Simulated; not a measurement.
The cell whose phonons are given is a generated cell of Al: the first start was made by placing the elements on the sites of a structure type, and the end was not matched to a known phase here, so it may be hypothetical. Known forms of Al include space group No. 225.

Phonons of a relaxed structure of Al by density-functional perturbation theory (low response-accuracy setting, no LO–TO term) at Γ and zone-boundary points with q components 0 or ½ of the primitive reciprocal vectors. Computed with r2SCAN (plane waves to 500 eV, PAW, scalar-relativistic). Γ-centred k-mesh 22×22×22, Fermi–Dirac smearing 0.05 eV. The values are rounded to 5 cm⁻¹; in metals and narrow-gap cells they move by 10 % and more with mesh and smearing.

```xyz
1
Lattice="-1.7042 1.7042 1.4036 1.7042 -1.7042 1.4036 1.7042 1.7042 -1.4036" Properties=species:S:1:pos:R:3 pbc="T T T"
Al     0.0000     0.0000     0.0000
```

Space group I4/mmm (No. 139), AFLOW prototype A_tI2_139_a (A_a).

Is this structure dynamically stable at those wavevectors?

It is dynamically unstable: imaginary modes at X (½, ½, 0) (115i cm⁻¹).

Give the phonon wavenumbers.


| q | wavenumbers (cm⁻¹; i marks imaginary) |
|---|---|
| Γ | 0 (×3) |
| N (½, 0, 0) | 120, 215, 350 |
| X (½, ½, 0) | 115i, 205, 330 |
| M (½, ½, ½) | 250, 305 (×2) |

The atoms are displaced along the most unstable mode at X (½, ½, 0) (largest move 0.15 Å) and cell and atoms are relaxed. What results?

The pattern moves Al by 1.00 (largest amplitude of each element, relative to the largest of all) and lowers the symmetry to Cmcm (No. 63) in a cell of 2 atoms. On relaxation it does not go back: it reaches P6₃/mmc (No. 194), hcp (Mg type), 0.05 eV/atom below the parent; volume -1.9 %.

Space group P6₃/mmc (No. 194); a = b = 2.817 Å, c = 4.656 Å, α = β = 90.00°, γ = 120.00°

```
atom  site  symmetry       x       y       z
----  ----  --------  ------  ------  ------
Al      2d      -6m2  0.6667  0.3333  0.2500
```

No spin polarisation in the result.
